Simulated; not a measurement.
H$_{4}$IN:
```cif
data_H8I2N2
_chemical_formula_sum 'H8 I2 N2'
_space_group_name_H-M_alt 'Imm2'
_space_group_IT_number 44
_space_group_name_Hall 'I 2 -2'
_cell_length_a 5.18609
_cell_length_b 6.97683
_cell_length_c 4.79885
_cell_angle_alpha 90.000
_cell_angle_beta 90.000
_cell_angle_gamma 90.000
loop_
_atom_site_label
_atom_site_type_symbol
_atom_site_symmetry_multiplicity
_atom_site_Wyckoff_symbol
_atom_site_fract_x
_atom_site_fract_y
_atom_site_fract_z
_atom_site_occupancy
H1 H 4 c 0.16449 0.00000 0.86328 1
H2 H 4 d 0.00000 0.12398 0.11169 1
I1 I 2 b 0.00000 0.50000 0.00918 1
N1 N 2 a 0.00000 0.00000 0.99188 1
```
(The calculation used a cell of 6 atoms; values per cell refer to that cell.)

Relaxed at zero pressure with plane-wave PAW LDA.

Q: The volume is raised by 6 % and shape and atoms relax at that volume. What pressure results, and how do the axes share the change?

A: -0.6 GPa; a 1.9 %, b 1.1 %, c 2.9 %; the energy rises by 2 meV/atom.

Q: The gap sampled on the k-mesh is 3.74 eV before. And after?

A: 3.68 eV.

Q: Give the new structure.

A: 
Space group Imm2 (No. 44); a = 5.285 Å, b = 7.056 Å, c = 4.936 Å, α = β = γ = 90.00°

```json
[
 {"atom": "H", "site": "4c", "symmetry": ".m.", "x": "0.1616", "y": "0.0000", "z": "0.8637"},
 {"atom": "H", "site": "4d", "symmetry": "m..", "x": "0.0000", "y": "0.1228", "z": "0.1051"},
 {"atom": "I", "site": "2b", "symmetry": "mm2", "x": "0.0000", "y": "0.5000", "z": "0.0246"},
 {"atom": "N", "site": "2a", "symmetry": "mm2", "x": "0.0000", "y": "0.0000", "z": "0.9887"}
]
```

The phase is kept; no other phase was compared at this pressure.

The first step of the workflow began from a Materials Project structure, measured or hypothetical; the Crystallography Open Database copy checked does not list it. Its standing as an ambient phase is unchecked. Symmetry was held in the LDA relaxation. At this level the phase is dynamically unstable (imaginary phonons). This is ammonium iodide, an ionic crystal of NH$_{4}^{+}$ and I$^{-}$ ions, computed without a dispersion correction. Scalar-relativistic: spin–orbit coupling is off unless named, which matters more the heavier the elements.

Potentials: the later of the program's two PAW sets.
